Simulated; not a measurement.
Ca3PN (anti-perovskite)

```
Ca3PN
1.0
    4.69929     0.00000     0.00000
    0.00000     4.69929     0.00000
    0.00000     0.00000     4.69929
Ca P N
3 1 1
Direct
  0.50000   0.00000   0.50000
  0.00000   0.50000   0.50000
  0.50000   0.50000   0.00000
  0.00000   0.00000   0.00000
  0.50000   0.50000   0.50000
```

The slice is a {100} plane (indices of the conventional cell) through the point (0.500, 0.000, 0.500) (fractional), spanned by u = [100] and v = [010] in vectors of this cell: u (4.70 Å) and v (4.70 Å, at 90° to u). It covers one period; positions are fractions (u, v).

All values below come from r2SCAN (plane waves to 500 eV, PAW, scalar-relativistic). k mesh 7×7×7. These are valence fields of a PAW run, semicore shells included where kept as valence: close to a nucleus they are smooth pseudo fields. Ca3PN was relaxed with its symmetry unable to fall.

What is the valence density on the shortest Ca–N line in this plane (2.35 Å), at its midpoint?

0.33 e/Å³.

What is the ELF at the midpoint of the shortest Ca–N line in this plane (2.35 Å)?

0.13.

Predict the map of the electrostatic potential energy of an electron, from the cell's mean on the slice.


```
|xxxxxxx0146789999999876410xxxxxx|
|xxxxxxx0246788999998876420xxxxxx|
|xxxxxxx0246788899988876420xxxxxx|
|xxxxxx013567788888887765310xxxxx|
|xxxxx01345677777777777654310xxxx|
|xxxx0134566666666666666654310xxx|
|00023456666554444444556666543200|
|44556677665432211122345667766554|
|66778887764310000000134677888776|
|xxxx999875310xxxxxxx013578999xxx|
|xxxxx9986410xxxxxxxxx0146899xxxx|
|xxxxxx98630xxxxxxxxxxx03689xxxxx|
|xxxxxxx752xxxxxxxxxxxxx257xxxxxx|
|xxxxxxx750xxxxxxxxxxxxx057xxxxxx|
|xxxxxxx640xxxxxxxxxxxxx046xxxxxx|
|xxxxxxx640xxxxxxxxxxxxx046xxxxxx|
|xxxxxxx640xxxxxxxxxxxxx046xxxxxx|
|xxxxxxx750xxxxxxxxxxxxx057xxxxxx|
|xxxxxxx752xxxxxxxxxxxxx257xxxxxx|
|xxxxxx98630xxxxxxxxxxx03689xxxxx|
|xxxxx9986410xxxxxxxxx0146899xxxx|
|xxxx999875310xxxxxxx013578999xxx|
|66778887764310000000134677888776|
|44556677665432211122345667766554|
|00023456666554444444556666543200|
|xxxx0134566666666666666654310xxx|
|xxxxx01345677777777777654310xxxx|
|xxxxxx013567788888887765310xxxxx|
|xxxxxxx0246788899988876420xxxxxx|
|xxxxxxx0246788999998876420xxxxxx|
|xxxxxxx0146789999999876410xxxxxx|
|xxxxxxx0146789999999876410xxxxxx|
```
Scale: ten equal steps from -1.00 (start of '0') to 7.63 (end of '9'), in the order '0123456789'. Values: electrostatic potential energy of an electron, from the cell's mean, in eV. The map has 32 points along u (one character each, u = 0 at the left) and 32 along v (v = 0 in the bottom row). Points within 1 Å of a nucleus are blanked (x), as the pseudised field means little there. Values under -1 eV are set to -1. The zero, the cell's mean, hangs on the PAW cores.
